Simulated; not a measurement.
Ag2S (anti-fluorite)

```xyz
3
Lattice="0.0000 3.0449 3.0449 3.0449 0.0000 3.0449 3.0449 3.0449 0.0000" Properties=species:S:1:pos:R:3 pbc="T T T"
S      0.0000     0.0000     0.0000
Ag     1.5224     1.5224     1.5224
Ag     4.5673     4.5673     4.5673
```

The atoms are displaced by Q × the pattern below (from a DFPT mode at Γ, largest move 1; Q in Å), at fixed cell. It is one choice among 3 degenerate patterns.

```tsv
atom	x	y	z
Ag2	0.000	0.000	-1.000
Ag3	0.000	0.000	1.000
```

Atoms not listed stay in place.

Calculation: PBEsol (plane waves to 420 eV, PAW, scalar-relativistic). k mesh 13×13×13 (Γ-centred), Fermi-Dirac smearing 0.05 eV. With partly filled bands, energies and forces of such displacements shift with the k mesh and the smearing. Ag2S was placed on the fluorite prototype; in this space group it isn't among the measured cells at hand, so whether it has been observed is unchecked; the measured ambient cells at hand have space group No. 14. Ag2S was relaxed with its symmetry unable to fall. At this level the bands of Ag2S touch or barely overlap.

```
Q (Å)   −dE/dQ from forces (eV/Å)
------  -------------------------
-0.180                      1.618
-0.150                      1.181
-0.120                      0.840
-0.090                      0.571
-0.060                      0.353
-0.030                      0.168
0.000                       0.000
0.030                      -0.168
0.060                      -0.353
0.090                      -0.571
0.120                      -0.840
0.150                      -1.181
0.180                      -1.618
```

Q: What harmonic wavenumber does the curvature at Q = 0 give?

A: 83 cm⁻¹. E″ = 5.53 eV/Å², M = Σ mᵢ|uᵢ|² = 215.7 u, ν̃ = 521.5·√(|E″|/M).

(For displaced atoms, the force is minus the slope of the energy, and its curvature is a force constant, which sets phonon frequencies.)
